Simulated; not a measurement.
Crystals of one structure type (rock salt) and one family of elements, relaxed and computed with an electronic-structure code at the PBEsol level (PAW).

```json
[
 {"crystal": "SrO", "V (Å³/atom)": "16.80", "B₀ by P(V) fit (GPa)": "93.8"},
 {"crystal": "MgSe", "V (Å³/atom)": "20.23", "B₀ by P(V) fit (GPa)": "64.7"},
 {"crystal": "BaO", "V (Å³/atom)": "20.68", "B₀ by P(V) fit (GPa)": "77.7"},
 {"crystal": "CaS", "V (Å³/atom)": "22.34", "B₀ by P(V) fit (GPa)": "?"},
 {"crystal": "CaSe", "V (Å³/atom)": "25.26", "B₀ by P(V) fit (GPa)": "52.0"},
 {"crystal": "MgTe", "V (Å³/atom)": "25.75", "B₀ by P(V) fit (GPa)": "49.9"},
 {"crystal": "BaS", "V (Å³/atom)": "31.73", "B₀ by P(V) fit (GPa)": "46.5"}
]
```

Problem. Fit a straight line to ln B₀ against ln V and predict the withheld value.

Solution. Least squares on the 6 shown rows: ln B₀ = -1.17 × ln V + (7.792), with a scatter of 9 %. For CaS this gives 63.9. The run itself gave 61.6, within the scatter.

Standing as an ambient phase not checked: MgTe, rock salt. All cells were relaxed under the symmetry of their starts (and spin orders); stability against distortions was not tested throughout. Scalar-relativistic: spin–orbit coupling is off unless named, which matters more the heavier the elements.

Potentials: the later of the program's two PAW sets.
